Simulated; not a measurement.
The relaxed structure here is a generated cell of Hf3N4: the first start was made by placing the elements on the sites of a structure type, and the end was not matched to a known phase here, so it may be hypothetical.

One stationary structure of Hf₃N₄. Space group Im-3m (No. 229), AFLOW prototype A4B3_cI14_229_c_b (as in Pt3O4). Computed with PBE (plane waves to 420 eV, PAW, scalar-relativistic).

Space group Im-3m (No. 229); a = 5.4763 Å, b = 5.4763 Å, c = 5.4763 Å, α = 90.00°, β = 90.00°, γ = 90.00°

| atom | site | symmetry | x | y | z |
|---|---|---|---|---|---|
| N | 8c | .-3m | 0.2500 | 0.2500 | 0.2500 |
| Hf | 6b | 4/mm.m | 0.0000 | 0.0000 | 0.5000 |
(The calculation used a cell of 7 atoms; values per cell refer to that cell.)

```json
{
  "volume_per_atom": "11.73 Å³",
  "density": "11.96 g/cm³",
  "band_gap": "zero (metallic)",
  "Density of states at the Fermi level": "about 0.56 states/eV/atom (0.05 eV Fermi–Dirac broadening, 12×12×12 k-mesh)",
  "shortest_distances": "Hf–N 2.37 Å; N–N 2.74 Å; Hf–Hf 2.74 Å",
  "k-mesh": "12×12×12"
}
```

Band energies at high-symmetry points (eV from the Fermi level; labels of this space group; no spin-orbit coupling), from −5 eV up to 3.6 eV:

| point | energies |
|---|---|
| Γ | -3.19 -3.19 -3.19 -3.10 -3.10 -3.10 -1.91 -1.91 -0.30 -0.01 -0.01 -0.01 0.28 0.28 1.33 |
| H | -2.15 -2.15 -2.15 -1.18 -0.23 -0.23 -0.23 2.47 2.47 |
| N | -4.85 -4.83 -4.76 -3.40 -2.89 -2.69 -2.49 -1.60 -1.48 -0.76 0.20 0.37 2.84 3.07 3.34 3.56 |
| P | -3.78 -3.78 -3.78 -3.65 -3.65 -3.09 -3.09 -3.09 -2.22 -2.22 -2.22 -1.78 2.49 2.49 2.49 3.57 3.57 3.57 |

No spin polarisation in the result.

The run could not lose the symmetry of its start: the end is stationary, and may be a saddle point rather than a minimum.

All atoms sit on sites fixed by symmetry, so only the cell could relax.
